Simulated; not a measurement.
A starting guess for SiSnO₃:

```yaml
crystal:
  lattice:
    - [3.66238, 0.00000, 0.00000]
    - [0.00000, 3.66238, 0.00000]
    - [0.00000, 0.00000, 3.74692]
  atoms:
    - { symbol: Si, position: [0.50000, 0.50000, 0.45170] }
    - { symbol: Sn, position: [0.00000, 0.00000, 0.00000] }
    - { symbol: O, position: [0.50000, 0.50000, 0.89730] }
    - { symbol: O, position: [0.50000, 0.00000, 0.37850] }
    - { symbol: O, position: [0.00000, 0.50000, 0.37850] }
```

Question: What pressure and largest force component does DFT-r²SCAN with PAW potentials find here?

Answer: 3.9 GPa and 0.63 eV/Å.

Question: Cell and atoms are relaxed under the start's symmetry. What changes?

Answer: The volume grows by 13.1 % and the energy changes by -118 meV/atom; space group P4mm. Structure at the end of this first relaxation, on a coarse k-mesh:
```yaml
crystal:
  lattice:
    - [3.46536, 0.00000, 0.00000]
    - [0.00000, 3.46536, 0.00000]
    - [0.00000, 0.00000, 4.73425]
  atoms:
    - { symbol: Si, position: [0.50000, 0.50000, 0.49124] }
    - { symbol: Sn, position: [0.00000, 0.00000, 0.02106] }
    - { symbol: O, position: [0.50000, 0.50000, 0.83241] }
    - { symbol: O, position: [0.50000, 0.00000, 0.38064] }
    - { symbol: O, position: [0.00000, 0.50000, 0.38064] }
```

The cell is a constructed one: a structure type filled with these elements; neither database checked (COD, Materials Project) lists it. Its standing as an ambient phase is unchecked. The cell was relaxed with r²SCAN under the symmetry of its start; whether a distortion lowers the energy is not shown. Spin–orbit coupling is left out wherever it is not named.

Potentials: the later of the program's two PAW sets.
